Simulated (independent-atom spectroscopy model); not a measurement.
**PrB₂Pt₂C: photoelectron survey**

Material: PrB₂Pt₂C, density 11.562 g/cm³ (from a DFT-relaxed cell). Peak areas are calculated for a homogeneous solid (computed cross sections, dipole angular factors, TPP-2M paths, tabulated binding energies of the elements, no chemical shifts). The TPP-2M gap parameter is set to 0, which shortens the paths if the solid is an insulator. At this photon energy non-dipole terms are ignored and TPP-2M is extrapolated. Listed are full shells bound by more than 14 eV, with kinetic energy above 150 eV and area above 1 % of the strongest (a doublet is listed only if both partners pass the cuts on binding and kinetic energy, and then whole if its stronger partner passes 1 %); Auger lines and the 2s levels of N, O and F are left out, and shallow levels are bands in real solids.

Input settings:

```yaml
task: "xps"
elements: ["Pr", "B", "Pt", "C"]
counts: [1, 2, 2, 1]
density: 11.562   # g/cm^3
photon_energy: 9251.7   # eV
source_analyser_angle: 60   # deg
valence_electrons: 39
tpp_gap_parameter: 0.0   # eV
```

Conditions: photon energy 9251.7 eV, 60° between source and analyser.

| binding energy (eV) | assignment | relative intensity |
| --- | --- | --- |
| 22.3 | Pr 5p | 1.1 |
| 51.7 | Pt 5p3/2 | 5.0 |
| 65.3 | Pt 5p1/2 | 3.1 |
| 71.2 | Pt 4f7/2 | 1.6 |
| 74.5 | Pt 4f5/2 | 1.3 |
| 101.7 | Pt 5s | 3.3 |
| 115.1 | Pr 4d | 2.6 |
| 217.6 | Pr 4p3/2 | 4.9 |
| 236.3 | Pr 4p1/2 | 2.9 |
| 304.5 | Pr 4s | 3.7 |
| 314.6 | Pt 4d5/2 | 17.5 |
| 331.6 | Pt 4d3/2 | 13.6 |
| 519.4 | Pt 4p3/2 | 29.0 |
| 609.1 | Pt 4p1/2 | 17.0 |
| 725.4 | Pt 4s | 15.3 |
| 928.8 | Pr 3d5/2 | 7.4 |
| 948.3 | Pr 3d3/2 | 5.5 |
| 1242.0 | Pr 3p3/2 | 21.3 |
| 1337.0 | Pr 3p1/2 | 12.3 |
| 1511.0 | Pr 3s | 13.8 |
| 2122.0 | Pt 3d5/2 | 72.3 |
| 2202.0 | Pt 3d3/2 | 55.1 |
| 2645.0 | Pt 3p3/2 | 100.0 |
| 3027.0 | Pt 3p1/2 | 54.5 |
| 3296.0 | Pt 3s | 41.8 |
| 5964.0 | Pr 2p3/2 | 64.6 |
| 6440.0 | Pr 2p1/2 | 33.8 |
| 6835.0 | Pr 2s | 23.5 |

Problem. How do the shares of the listed intensity compare with the atomic fractions?

Solution. Pt: 68.6 % of the intensity, 33.3 % of the atoms; Pr: 31.4 % of the intensity, 16.7 % of the atoms. Subshell cross sections and mean free paths differ from peak to peak. No peak is listed for B, C (not excited, outside the range or under the cut).
